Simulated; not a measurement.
With PBE in a plane-wave PAW code, WC in the rock salt structure (Fm-3m) relaxes to a = 4.380 Å. C has 6 nearest neighbours from 2.19 Å (octahedral). Its formation energy from the elements is 0.30 eV/atom, with no fitted shifts.

Electronic character: metallic (no gap).

An equation-of-state fit gives a bulk modulus of 365 GPa.

A made-up cell: these elements were put on the sites of a structure type; the Crystallography Open Database copy checked does not list it. It is not the phase usual at ambient conditions (space group No. 187). Symmetry was held in the PBE relaxation; whether a distortion lowers the energy is not shown. No spin polarisation was allowed. Its formation energy is positive at this level, so the cell may be metastable or incomplete. The references are the lowest solids computed at this level, not always the standard phases. Scalar-relativistic: spin–orbit coupling is off unless named, which matters more the heavier the elements.

Potentials: the later of the program's two PAW sets.
